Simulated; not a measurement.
# CaCm, all-electron reference calculation

Cell: generated CaCm built from the zinc-blende structure and then distorted, one atom being moved towards a neighbour.

PBE, all-electron LAPW, scalar relativity, no spin–orbit coupling, point nuclei. Brillouin zone: 2×2×2 (half-step shift), Fermi–Dirac smearing of 0.15 eV; a denser mesh would shift the values. For a metal, stress, forces and moments on so few k-points can be far from the converged ones. On this fcc-type cell the shift lowers the mesh's symmetry. Spin-restricted. With Cm in the cell, a run with spin could end lower. Open f shells can end in other states. Atoms are numbered as listed.

```
Cm Ca
1.0
    -3.89647   -0.14039    4.13180
    -0.08770    3.62437    3.90370
    -3.46054    3.41654    0.29553
Cm Ca
1 1
Direct
  0.45195 0.69484 0.05120
  0.75821 0.98855 0.17380
```

Task: Predict the output of the run.

Result: 
Forces (eV/Å): Cm1 (-0.027, 0.509, -0.028); Ca2 (0.027, -0.509, 0.028).

Stress xx yy zz yz xz xy in GPa, positive in compression: -0.37 -0.40 0.06 0.43 -1.03 2.83.

```json
{"All-electron E − TS, for this scheme": "-868202.214 eV", "Pressure": "-0.23 GPa", "Largest force": "0.511 eV/Å"}
```
